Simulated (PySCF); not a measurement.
A molecule or molecular ion has these computed properties:

- highest occupied level (HF/def2-TZVPD, PySCF; gas phase, geometry r2SCAN-D4/def2-TZVP) = -18.58 eV
- orbital gap (HF/def2-TZVPD, PySCF; gas phase, geometry B3LYP-D3(BJ)/def2-TZVP) = 12.25 eV
- highest occupied level (PBE/def2-TZVPD, PySCF; gas phase, geometry r2SCAN-D4/def2-TZVP) = -14.97 eV
- orbital gap (ωB97X/def2-TZVPD, PySCF; gas phase, geometry B3LYP-D3(BJ)/def2-TZVP) = 10.90 eV
- mean static polarisability (HF/def2-TZVPD, PySCF; gas phase, geometry r2SCAN-D4/def2-TZVP) = 33.2 bohr³
- mean static polarisability (HF/def2-TZVPD, PySCF; gas phase, geometry B3LYP-D3(BJ)/def2-TZVP) = 33.5 bohr³
- mean static polarisability (B3LYP/def2-TZVPD, PySCF; gas phase, geometry r2SCAN-D4/def2-TZVP) = 33.5 bohr³
- highest occupied level (HF/def2-TZVPD, PySCF; gas phase, geometry B3LYP-D3(BJ)/def2-TZVP) = -18.58 eV
- highest occupied level (B3LYP/def2-TZVPD, PySCF; gas phase, geometry r2SCAN-D4/def2-TZVP) = -15.92 eV

Question: Identify it.
A. ClGe⁺ (SMILES [Cl][Ge+])
B. HGeI (SMILES [GeH][I])
C. ClRb (SMILES [Cl][Rb])
D. BaCl2 (SMILES [Cl][Ba][Cl])

Answer: A, ClGe⁺ (SMILES [Cl][Ge+]), a singlet cation, whose positive charge pulls its levels down. The others are neutral and differ: HGeI (SMILES [GeH][I]) has orbital gap 7.73 eV (ωB97X/def2-TZVPD, PySCF; gas phase, geometry PBE-D3(BJ)/def2-TZVP) and orbital gap 8.88 eV (HF/def2-TZVPD, PySCF; gas phase, geometry PBE-D3(BJ)/def2-TZVP); ClRb (SMILES [Cl][Rb]) has highest occupied level -4.62 eV (PBE/def2-TZVPD, PySCF; gas phase, geometry B3LYP-D3(BJ)/def2-TZVPD) and highest occupied level -5.65 eV (B3LYP/def2-TZVPD, PySCF; gas phase, geometry PBE0-D3(BJ)/def2-TZVPD); BaCl2 (SMILES [Cl][Ba][Cl]) has highest occupied level -6.29 eV (PBE/def2-TZVPD, PySCF; gas phase, geometry B3LYP-D3(BJ)/def2-TZVP) and orbital gap 10.12 eV (HF/def2-TZVPD, PySCF).
